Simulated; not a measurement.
According to plane-wave PAW r²SCAN, CoMo in the rock salt structure (Fm-3m) relaxes to a = 4.821 Å. Co has 6 nearest neighbours from 2.41 Å (octahedral). Against the elements it lies at 0.95 eV/atom, with no fitted shifts.

Electronic character: metallic (no gap). The magnetic state found is ferromagnetic. The net moment is 0.17 μB per atom.

An equation-of-state fit gives a bulk modulus of 225 GPa. Bader charges are Co -0.66, Mo +0.66 e.

The start of the workflow was typed in or built on a structure type; neither database checked (COD, Materials Project) lists it. Its standing as an ambient phase is unchecked. The r²SCAN relaxation kept the symmetry of its start; whether a distortion lowers the energy is not shown. The final state is ferromagnetic, the only order run, not a proven ground state. Its formation energy is positive at this level, so the cell may be metastable or incomplete. Other orbital occupations within this spin state were not tried. For itinerant 3d metals, meta-GGAs of the SCAN family and hybrids are commonly reported to give too large moments. The references are the lowest solids computed at this level, not always the standard phases. Scalar-relativistic: spin–orbit coupling is off unless named, which matters more the heavier the elements.

Potentials: the later of the program's two PAW sets.
